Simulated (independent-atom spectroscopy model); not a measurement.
Angle-resolved photoemission from 1.5 nm Cu on Si

Model calculation of the angle-resolved photoelectron peak ratio of a uniform film on a substrate, with effective attenuation lengths from TPP-2M inelastic mean free paths (nominal band gaps) corrected for elastic scattering by the single-scattering albedo, Dirac-Hartree-Slater cross sections, magic-angle geometry in the dipole approximation. Angles are from the surface normal. Film Cu (8.34 g/cm³) on Si (2.33 g/cm³), photon energy 1486.7 eV, peaks Cu 2p3/2 (film) and Si 2s (substrate).

Attenuation lengths: 0.774 nm for the film peak in the film, 1.62 nm for the substrate peak in the film and 2.75 nm in the substrate.

The ratio is R = R∞·[1 − exp(−d/(L_f cos θ))]/exp(−d/(L_s cos θ)), with L_f and L_s the first two lengths and R∞ = 7.750 the ratio of the bulk signals, which holds the third.

```
emission angle (°)  film/substrate ratio
                 0                  16.8
                10                  17.1
                20                  18.2
                30                  20.2
                40                  24.0
                45                  27.0
                50                  31.2
                55                  37.8
```
